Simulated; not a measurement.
MoSe$_{2}$ in space group P6_3/mmc (No. 194; Mo on 2c, Se on 4f) at seven volumes, plane-wave PAW LDA, shape and atoms relaxed at each. One row is withheld.

```
V (Å³/atom)  P (GPa)
-----------  -------
17.658          6.78
18.240          3.79
18.822          1.56
19.404         -0.01
19.987         -1.00
20.569             ?
21.151         -1.66
```

**Question.** Fit the shown pressures and predict the withheld one.

**Answer.** P = (3/2)B₀(x^(7/2) − x^(5/2))[1 + (3/4)(B′ − 4)(x − 1)] with x = (V₀/V)^(2/3). Least squares on the six rows gives V₀ = 19.414 Å³/atom, B₀ = 40.0 GPa, B′ = 13.95. At V = 20.569, x = 0.9622 and P = -1.48 GPa. The run itself gave -1.49 GPa.

The cell was relaxed with LDA under the symmetry of its start; phonons on a q-mesh show no instability. The run is not spin-polarised. A crystal of weakly bound layers computed without a dispersion correction: the cell and the soft elastic constants depend strongly on that.

Potentials: the earlier of the program's two PAW sets. The files were generated under PBE; for other functionals the program regenerates the frozen cores, and for LDA and PBEsol the local potential too.
